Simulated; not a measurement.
Ba₂ZnN₂:
```cif
data_Ba4N4Zn2
_chemical_formula_sum 'Ba4 Zn2 N4'
_space_group_name_H-M_alt 'I4/mmm'
_space_group_IT_number 139
_space_group_name_Hall '-I 4 2'
_cell_length_a 4.19957
_cell_length_b 4.19957
_cell_length_c 12.95767
_cell_angle_alpha 90.000
_cell_angle_beta 90.000
_cell_angle_gamma 90.000
loop_
_atom_site_label
_atom_site_type_symbol
_atom_site_symmetry_multiplicity
_atom_site_Wyckoff_symbol
_atom_site_fract_x
_atom_site_fract_y
_atom_site_fract_z
_atom_site_occupancy
Ba1 Ba 4 e 0.00000 0.00000 0.34388 1
Zn1 Zn 2 a 0.00000 0.00000 0.00000 1
N1 N 4 e 0.00000 0.00000 0.14189 1
```
(The calculation used a cell of 5 atoms; values per cell refer to that cell.)

Relaxed at zero pressure with PBE in a plane-wave PAW code.

The volume is raised by 6 % and shape and atoms relax at that volume. What pressure results, and how do the axes share the change?

-2.5 GPa; a 2.6 %, b 2.6 %, c 0.8 %; the energy rises by 12 meV/atom.

Give the new structure.


Space group I4/mmm (No. 139); a = b = 4.307 Å, c = 13.058 Å, α = β = γ = 90.00°

```csv
atom,site,symmetry,x,y,z
Ba,4e,4mm,0.0000,0.0000,0.3422
Zn,2a,4/mmm,0.0000,0.0000,0.0000
N,4e,4mm,0.0000,0.0000,0.1418
```

The phase is kept; no other phase was compared at this pressure.

The workflow started from an entry of the Crystallography Open Database (COD). Whether it is the stable phase at ambient conditions was not checked. The cell was relaxed with PBE under the symmetry of its start; its stability against distortions is not shown here. Scalar-relativistic: spin–orbit coupling is off unless named, which matters more the heavier the elements.

Potentials: the later of the program's two PAW sets.
